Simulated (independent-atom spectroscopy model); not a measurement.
## X-ray reflectivity of CeO₂ / Si

Simulated: specular X-ray reflectivity by Parratt recursion with Névot-Croce roughness and Henke factors; no beam divergence or background; θ is the grazing angle of incidence, not 2θ. Photon energy 8047.8 eV; layers from the top.

```csv
layer,density (g/cm³),thickness (nm),roughness of its top (nm)
CeO₂,6.99,24.3,0.78
Si,2.33,substrate,0.41
```

(θ (°), log₁₀ R): (0.090, -0.03), (0.130, -0.05), (0.170, -0.07), (0.210, -0.09), (0.250, -0.13), (0.290, -0.18), (0.330, -0.29), (0.370, -0.65), (0.410, -1.10), (0.450, -1.15), (0.490, -1.76), (0.530, -1.88), (0.570, -1.70), (0.610, -2.05), (0.650, -2.81), (0.690, -2.36), (0.730, -2.26), (0.770, -2.66), (0.810, -3.56), (0.850, -2.88), (0.890, -2.72), (0.930, -3.05), (0.970, -4.21), (1.010, -3.46), (1.050, -3.14), (1.090, -3.35), (1.130, -4.30), (1.170, -4.18), (1.210, -3.58), (1.250, -3.63), (1.290, -4.23), (1.330, -5.37), (1.370, -4.08), (1.410, -3.94), (1.450, -4.28), (1.490, -5.58), (1.530, -4.68), (1.570, -4.30), (1.610, -4.43), (1.650, -5.08)

The reflectivity stays below one half from 0.37° on. Away from its ends the grid shows 7 minima deeper than 0.02 in log₁₀ R, and log₁₀ R is -5.1 at 1.65°.
